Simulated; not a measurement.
ZnGeP2 (chalcopyrite)

```xyz
8
Lattice="-2.7121 2.7121 5.3548 2.7121 -2.7121 5.3548 2.7121 2.7121 -5.3548" Properties=species:S:1:pos:R:3 pbc="T T T"
Zn     0.0000     2.7121     2.6774
Zn     0.0000     0.0000     0.0000
Ge     2.7121     0.0000     2.6774
Ge     0.0000     0.0000     5.3548
P      1.3560     1.3649    -1.3387
P      1.3560     1.3472     4.0161
P      4.0593     1.3560     1.3387
P     -1.3472     1.3560     6.6935
```

The volume is varied about the relaxed value V₀ at fixed cell shape. The atoms relax within the cell's symmetry.

The numbers are results of PBEsol (plane waves to 420 eV, PAW, scalar-relativistic), not measurements. k mesh 9×9×9 (Γ-centred), Fermi-Dirac smearing 0.05 eV. Energies are smeared free energies. With the shape held, the modulus is that of even scaling; a crystal free to change shape is softer. Relaxed ZnGeP2 has the space group of a phase filed in the COD or a table of measured cells, and wasn't matched to it further. The PAW data are the program's earlier set. ZnGeP2 was relaxed with its symmetry unable to fall. The zero of ΔE is the relaxed starting cell.

```tsv
V (Å³/atom)	ΔE (meV/atom)
17.724	62.2
18.216	33.3
18.709	14.1
19.201	3.4
19.693	0.0
20.186	3.0
20.678	11.7
21.170	25.1
21.663	42.8
```

Q: What is the fitted pressure derivative B₀′?

A: 4.5.

Q: What bulk modulus at fixed cell shape B₀ follows from a third-order Birch-Murnaghan fit?

A: 83.2 GPa. Check by three points about V = 19.693 Å³/atom, step 0.492: d²E/dV² ≈ (3.4 − 2·0.0 + 3.0) meV / 0.492² = 0.0264 eV/Å⁶, and V·d²E/dV² × 160.2 = 83.3 GPa.

(A scan under strain: stresses follow from slopes of the energy per volume, elastic moduli from its curvatures.)
